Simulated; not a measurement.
The relaxed structure here is a generated cell of WC: the first start was made by a random draw of sites in a space group, and the end was not matched to a known phase here, so it may be hypothetical. Known forms of WC include space group No. 187.

One stationary structure of WC. Method: PBE (plane waves to 420 eV, PAW, scalar-relativistic).

```
CELL_PARAMETERS angstrom
      2.94372     0.00000     0.00000
     -1.47186     2.54934     0.00000
      0.00000     0.00000     5.51049
ATOMIC_POSITIONS crystal
  C  0.00000 0.00000 0.50000
  C  0.00000 0.00000 0.00000
  W  0.33333 0.66667 0.75000
  W  0.66667 0.33333 0.25000
```

Question: Find the space group and the Wyckoff positions (tolerance 0.01 Å).

Answer: Space group P6₃/mmc (No. 194); a = b = 2.944 Å, c = 5.510 Å, α = β = 90.00°, γ = 120.00°

```
atom  site  symmetry       x       y       z
----  ----  --------  ------  ------  ------
C       2a      -3m.  0.0000  0.0000  0.0000
W       2d      -6m2  0.6667  0.3333  0.2500
```

This is the NiAs type.

Question: Give the shortest distances between elements (the closest pairs, up to four, under 3.6 Å).

Answer: C–W 2.19 Å; C–C 2.76 Å; W–W 2.94 Å.

| Item | Result |
|---|---|
| Volume per atom | 10.34 Å³ |
| Density | 15.73 g/cm³ |
| Band gap | zero (metallic) |
| Density of states at the Fermi level | about 0.24 states/eV/atom (0.05 eV Fermi–Dirac broadening, 18×18×9 k-mesh) |

No spin polarisation in the result.

The run could not lose the symmetry of its start, so the end can be a saddle point.
